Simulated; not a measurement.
W (bcc (W type)), relaxed and computed with several functionals (plane waves, PAW).

| functional | a (Å) |
|---|---|
| r²SCAN | 3.169 |
| PBE | 3.184 |
| LDA | 3.136 |
| PBE+D3(BJ) | ___ |

### Question
What belongs in the gaps?

### Answer

- PBE+D3(BJ), a (Å): 3.160

All cells were relaxed under the symmetry of their starts (and spin orders); stability against distortions was not tested throughout. Named crystals with no word on spin ran without spin polarisation. Spin–orbit coupling is left out wherever it is not named.

Potentials: the earlier of the program's two PAW sets. The files were generated under PBE; for other functionals the program regenerates the frozen cores, and for LDA and PBEsol the local potential too.

The program is a plane-wave DFT code.
